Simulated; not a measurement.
TbO2 (fluorite, space group No. 225), plane-wave PAW r²SCAN. The antiferromagnetic order lowers the symmetry to R-3m. The conduction-band minimum lies at L of this rhombohedral cell, with 3 equivalent valleys. Second derivatives d²E/dk² of the lowest band at one valley (eV·Å²), along Cartesian directions with z on the threefold axis (not the cubic axes of fluorite):

| direction | d²E/dk² |
|---|---|
| [100] | 0.6057 |
| [010] | 3.568 |
| [001] | 0.6028 |
| [110] | 2.086 |
| [101] | 0.6042 |
| [011] | 2.070 |

Problem. Find the principal effective masses, the density-of-states mass and the conductivity mass.

Solution. Off-diagonal terms follow from H_xy = H[110] − (H_xx + H_yy)/2, and m*/mₑ = 7.620 eV·Å² over each eigenvalue: 2.1, 13, 13. One valley's DOS mass (m₁m₂m₃)^(1/3) = 7.0, conductivity mass 3/(Σ 1/mᵢ) = 4.8 mₑ.

Problem. What effective density of states Nc follows at 300 K for parabolic valleys?

Solution. Nc = 2.509e19 × 3 × (7.0)^(3/2) ≈ 1.4e21 cm⁻³.

Space group Fm-3m (fluorite). The workflow started from an entry of the Crystallography Open Database (COD). Whether it is the stable phase at ambient conditions was not checked. The r²SCAN relaxation kept the symmetry of its start, as lowered by the spin order; whether a distortion lowers the energy is not shown. The final state is antiferromagnetic, chosen from 3 collinear starts compared on coarse meshes (ties went to the first, and starts can fall back to one state), not a proven ground state. Caveat: open 4f shells can settle in a state that is not the lowest. Other orbital occupations within this spin state were not tried. No Hubbard U is applied. Point labels and valley counts follow the cell and symmetry of the run, lower than the named group. Scalar-relativistic: spin–orbit coupling is off unless named, which matters more the heavier the elements.

Potentials: the later of the program's two PAW sets.

Edges and masses are those of Kohn–Sham bands, whose gap is no quasiparticle gap.
